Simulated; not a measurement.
Relaxed structure of propene on the (010) surface of P, one molecule per 55.4 Å² (the molecule's atoms stand last):

```yaml
crystal:
  lattice:
    - [6.64505, 0.00000, 0.00000]
    - [0.00000, 8.33372, 0.00000]
    - [0.00000, 0.00000, 21.98165]
  atoms:
    - { symbol: P, position: [0.25000, 0.46405, 0.36394] }
    - { symbol: P, position: [0.25000, 0.96405, 0.36394] }
    - { symbol: P, position: [0.75000, 0.46405, 0.36394] }
    - { symbol: P, position: [0.75000, 0.96405, 0.36394] }
    - { symbol: P, position: [0.50000, 0.28595, 0.36394] }
    - { symbol: P, position: [0.50000, 0.78595, 0.36394] }
    - { symbol: P, position: [0.00000, 0.28595, 0.36394] }
    - { symbol: P, position: [0.00000, 0.78595, 0.36394] }
    - { symbol: P, position: [0.75015, 0.03521, 0.46154] }
    - { symbol: P, position: [0.75011, 0.53709, 0.46185] }
    - { symbol: P, position: [0.25025, 0.03465, 0.46159] }
    - { symbol: P, position: [0.24946, 0.53697, 0.46184] }
    - { symbol: P, position: [0.50000, 0.21239, 0.46180] }
    - { symbol: P, position: [0.49959, 0.71385, 0.46187] }
    - { symbol: P, position: [0.00029, 0.21241, 0.46191] }
    - { symbol: P, position: [0.99989, 0.71494, 0.46204] }
    - { symbol: C, position: [0.76940, 0.84882, 0.61330] }
    - { symbol: C, position: [0.89453, 0.99761, 0.60940] }
    - { symbol: C, position: [0.09528, 0.00125, 0.60456] }
    - { symbol: H, position: [0.66077, 0.84312, 0.57547] }
    - { symbol: H, position: [0.86279, 0.74024, 0.61176] }
    - { symbol: H, position: [0.68053, 0.84710, 0.65555] }
    - { symbol: H, position: [0.81247, 0.11154, 0.61092] }
    - { symbol: H, position: [0.18386, 0.89092, 0.60284] }
    - { symbol: H, position: [0.17763, 0.11428, 0.60257] }
```

Level of theory: DFT PBE+D3(BJ), scalar-relativistic, plane waves, PAW. Settings: cutoff 420 eV, Γ-centred mesh 3×3×1 on the computed 25-atom cell, Gaussian smearing of 0.10 eV; no spin polarisation. A dipole correction removes the field between periodic images along c.

The slab and the molecular layer are also computed alone at these places.

(1) How does the adsorption energy per molecule split into interaction and deformation?

(2) How much charge moves across the plane at z = 11.40 Å, midway between slab and molecule?

(3) How does the density difference (whole less rigid parts, positive where electrons gather), summed over the plane, run along c?

Answers

(1) E_ads = -0.393 eV: interaction of the rigid parts -0.376 eV, deformation of the slab +0.006 eV, deformation of the molecule with its lateral interactions -0.022 eV.

(2) No net charge (under 0.01 e); half the integral of |Δρ| is 0.09 e.

(3)
| z (Å) | Δρ (e/Å) |
| --- | --- |
| 6.01 | 0.001 |
| 6.15 | 0.001 |
| 6.30 | 0.001 |
| 6.45 | 0.002 |
| 6.59 | 0.002 |
| 6.74 | 0.002 |
| 6.89 | 0.002 |
| 7.18 | 0.000 |
| 7.33 | -0.001 |
| 7.47 | -0.002 |
| 7.62 | -0.004 |
| 7.77 | -0.005 |
| 7.91 | -0.004 |
| 8.06 | -0.001 |
| 8.21 | 0.001 |
| 8.35 | 0.003 |
| 8.50 | 0.004 |
| 8.65 | 0.003 |
| 8.79 | 0.002 |
| 8.94 | 0.000 |
| 9.09 | -0.002 |
| 9.38 | -0.004 |
| 9.53 | -0.004 |
| 9.67 | -0.001 |
| 9.82 | 0.002 |
| 9.97 | 0.007 |
| 10.11 | 0.010 |
| 10.26 | 0.010 |
| 10.40 | 0.007 |
| 10.55 | 0.003 |
| 10.70 | -0.001 |
| 10.84 | -0.002 |
| 10.99 | 0.000 |
| 11.14 | 0.005 |
| 11.28 | 0.010 |
| 11.58 | 0.020 |
| 11.72 | 0.021 |
| 11.87 | 0.019 |
| 12.02 | 0.014 |
| 12.16 | 0.006 |
| 12.31 | -0.002 |
| 12.46 | -0.010 |
| 12.60 | -0.017 |
| 12.75 | -0.020 |
| 12.90 | -0.019 |
| 13.04 | -0.013 |
| 13.19 | -0.003 |
| 13.34 | 0.002 |
| 13.48 | 0.000 |
| 13.78 | -0.010 |
| 13.92 | -0.010 |
| 14.07 | -0.009 |
| 14.21 | -0.008 |
| 14.36 | -0.006 |
| 14.51 | -0.004 |
| 14.65 | -0.003 |
| 14.80 | -0.002 |
| 14.95 | -0.001 |
| 15.09 | -0.001 |
| 15.24 | 0.000 |
| 15.39 | 0.000 |
| 15.53 | 0.000 |
| 15.68 | 0.000 |
| 15.97 | 0.000 |
| 16.12 | 0.000 |
| 16.27 | 0.000 |
| 16.41 | 0.000 |
| 16.56 | 0.000 |
| 16.71 | 0.000 |
| 16.85 | 0.000 |

Wall times, where recorded: PBE+D3(BJ) single point (3 runs, 9 to 25 atoms), 4 to 12 s each on 2 threads; PBE+D3(BJ) cell relaxation (4 atoms), 1.7 min on one thread; PBE+D3(BJ) relaxation (5 runs, 9 to 25 atoms), 20 s to 9.4 min each on 2 to 4 threads. They ran on various Arm Neoverse and Intel Xeon processors. Launch command of the longest: `dft run input.yaml --threads 2 --pin off --max-ram 6144MiB --backend cpu --events-out ev --progress --plain --runs-dir out`. The times give a sense of scale, and aren't a controlled comparison. The hosts were shared with other jobs. The program was a development build.
